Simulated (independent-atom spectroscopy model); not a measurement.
## Sr₂Fe₂S₂OF₂: X-ray fluorescence

Material: Sr₂Fe₂S₂OF₂, density 4.401 g/cm³ (from a DFT-relaxed cell). Calculated with the Sherman equation for a thick sample under monochromatic light: primary fluorescence only, ideal detector. Only a fixed set of main lines is modelled (Kα, Kβ; from Sc Lℓ, Lη, Lα, Lβ1-4,6,15, Lγ1-3; from Gd Mα and Mβ, which are rough), and Siegbahn partners within 80 eV are merged at their weighted mean. Lines under 1 keV or 0.3 % are left out.

Conditions: 20.216 keV photons, incidence 45°, take-off 45° from the surface.

```
energy (keV)  assignment  relative intensity  depth (μm)
       6.400    Fe Kα1,2                 5.3         9.1
       7.058    Fe Kβ1,3                0.87          11
      14.142    Sr Kα1,2               100.0          24
      15.832    Sr Kβ1,3                18.1          27
      16.085      Sr Kβ2                 2.4          28
```

The depth is the 1/e sampling depth of each line in this geometry.

Q: How do the shares of the listed intensity compare with the atomic fractions?

A: Sr: 95.1 % of the intensity, 22.2 % of the atoms; Fe: 4.9 % of the intensity, 22.2 % of the atoms. Excitation, fluorescence yield and absorption in the matrix differ from line to line. No peak is listed for S, O, F (not excited, outside the range or under the cut).
